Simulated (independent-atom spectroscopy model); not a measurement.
Model calculation of the angle-resolved photoelectron peak ratio of a uniform film on a substrate, with effective attenuation lengths from TPP-2M inelastic mean free paths (nominal band gaps) corrected for elastic scattering by the single-scattering albedo, Dirac-Hartree-Slater cross sections, magic-angle geometry in the dipole approximation. Angles are from the surface normal. Film AlAs (3.52 g/cm³) on SiC (3.21 g/cm³), photon energy 9251.7 eV, peaks As 2s (film) and Si 1s (substrate).

Attenuation lengths: 12.1 nm for the film peak in the film, 11.7 nm for the substrate peak in the film and 11.2 nm in the substrate.

Problem. The model is R = R∞·[1 − exp(−d/(L_f cos θ))]/exp(−d/(L_s cos θ)), with L_f and L_s the lengths of the film and substrate peaks in the film, and R∞ = 0.6779 the ratio of the two bulk signals. How thick is the film?

| emission angle (°) | film/substrate ratio |
| --- | --- |
| 0 | 0.405 |
| 10 | 0.413 |
| 20 | 0.439 |
| 30 | 0.488 |
| 40 | 0.575 |
| 45 | 0.641 |
| 50 | 0.733 |
| 55 | 0.866 |

Solution. d = 5.6 nm. At normal emission 1 − exp(−d/L_f) = 0.370 and exp(−d/L_s) = 0.619, which gives R ≈ 0.405.
